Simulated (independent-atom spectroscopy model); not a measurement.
# Ba₂YbCu₄O₈: X-ray fluorescence

Material: Ba₂YbCu₄O₈, density 6.672 g/cm³ (from a DFT-relaxed cell). Calculated with the Sherman equation for a thick sample under monochromatic light: primary fluorescence only, ideal detector. Only a fixed set of main lines is modelled (Kα, Kβ; from Sc Lℓ, Lη, Lα, Lβ1-4,6,15, Lγ1-3; from Gd Mα and Mβ, which are rough), and Siegbahn partners within 80 eV are merged at their weighted mean. Lines under 1 keV or 0.3 % are left out.

Conditions: 12 keV photons, incidence 45°, take-off 45° from the surface.

| energy (keV) | assignment | relative intensity | depth (μm) |
| --- | --- | --- | --- |
| 1.522 | Yb Mα1,2 | 0.33 | 0.31 |
| 4.465 | Ba Lα1,2 | 5.9 | 2.4 |
| 4.827 | Ba Lβ1 | 3.9 | 2.7 |
| 4.897 | Ba Lβ3,4 | 1.8 | 2.8 |
| 5.157 | Ba Lβ2,15 | 1.2 | 3.0 |
| 5.531 | Ba Lγ1 | 0.57 | 2.5 |
| 5.804 | Ba Lγ2,3 | 0.34 | 2.4 |
| 6.545 | Yb Lℓ | 0.80 | 2.7 |
| 7.411 | Yb Lα1,2 | 22.1 | 3.3 |
| 7.580 | Yb Lη | 0.36 | 3.5 |
| 8.041 | Cu Kα1,2 | 100.0 | 3.8 |
| 8.313 | Yb Lβ4 | 2.1 | 4.0 |
| 8.402 | Yb Lβ1 | 15.4 | 4.0 |
| 8.537 | Yb Lβ3 | 2.9 | 4.1 |
| 8.757 | Yb Lβ2,15 | 4.8 | 4.3 |
| 8.905 | Cu Kβ1,3 | 15.4 | 4.4 |
| 9.780 | Yb Lγ1 | 2.4 | 3.5 |
| 10.121 | Yb Lγ2,3 | 1.0 | 3.4 |

The depth is the 1/e sampling depth of each line in this geometry.

No peak is listed for O: its lines are not excited, lie outside the range or fall under the cut.
